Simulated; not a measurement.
A starting guess for WN:

```xyz
6
Lattice="5.5359 0.0000 0.0000 -2.7680 4.7943 0.0000 0.0000 0.0000 4.4670" Properties=species:S:1:pos:R:3 pbc="T T T"
W      2.7680     0.0000     0.0000
W      1.3840     2.3971     0.0000
W     -1.3840     2.3971     0.0000
N      0.0000     0.0000     0.0000
N      0.0000     3.1962     2.2335
N      2.7680     1.5981     2.2335
```

Question: What pressure does DFT-PBE with PAW potentials find here?

Answer: -36.2 GPa.

Question: Cell and atoms are relaxed under the start's symmetry. What changes?

Answer: The volume shrinks by 38.2 % and the energy changes by -1671 meV/atom; space group P6/mmm. Structure at the end of this first relaxation, on a coarse k-mesh:
```xyz
6
Lattice="5.1434 0.0000 0.0000 -2.5717 4.4544 0.0000 0.0000 0.0000 3.1976" Properties=species:S:1:pos:R:3 pbc="T T T"
W      2.5717     0.0000     0.0000
W      1.2859     2.2272     0.0000
W     -1.2859     2.2272     0.0000
N      0.0000     0.0000     0.0000
N      0.0000     2.9696     1.5988
N      2.5717     1.4848     1.5988
```

The cell is a constructed one: a structure type filled with these elements; neither database checked (COD, Materials Project) lists it. COD files the formula under space group No. 187, 225, so this cell is another polymorph or a model. Whether it is the stable phase at ambient conditions was not checked. The PBE relaxation kept the symmetry of its start; whether a distortion lowers the energy is not shown. The run is not spin-polarised. Spin–orbit coupling is left out wherever it is not named.

Potentials: the later of the program's two PAW sets.
